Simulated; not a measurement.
A decomposition energy, worked out: Ga3Bi2N3

Computed with DFT PBE, scalar-relativistic, plane waves, PAW. All cells share a 420 eV cutoff and Γ-centred k meshes spaced about 0.3 Å⁻¹ or finer (0.25 for metals, 2π included). No spin polarisation.

Formation energies are uncorrected and refer to the elements' standard structures at the same level (N₂ as a molecule).

Temperature and zero-point effects are left out. Weakly bound directions are ill-defined at this level, which has no dispersion term (Ga3Bi2N3 P-62m). These runs have no spin–orbit coupling, which can matter for Bi.

A trial structure of Ga3Bi2N3 (reached from: a relaxed cell, shaken at random and relaxed again; relaxed: space group P-62m (No. 189), a = 5.538 Å, c = 7.312 Å) has a formation energy of 0.059 eV/atom. At its composition the lowest mixture among the elements and 4 reference phases computed alike (others may be missing) consists of these:

```csv
phase,source,ΔE_f (eV/atom)
Bi (solid),element,0.000
GaN (P6_3mc),Materials Project,-0.443
```

Problem. Write the balanced decomposition and find its energy per atom, per formula unit and per mole of formula units.

Solution. Balancing Ga, Bi and N gives Ga3Bi2N3 → 2 Bi + 3 GaN. The left side holds 8 atoms, and the products take 2/8 (Bi) and 6/8 (GaN) of them. The mixture therefore lies at 2/8 × (0.000) + 6/8 × (-0.443) = -0.332 eV/atom. The reaction energy is -0.332 − (0.059) = -0.391 eV/atom. Times 8 atoms that is -3.128 eV per Ga3Bi2N3, and times 96.485 it is -302 kJ per mole of Ga3Bi2N3. Decomposition is downhill, so the trial structure is unstable against this mixture.
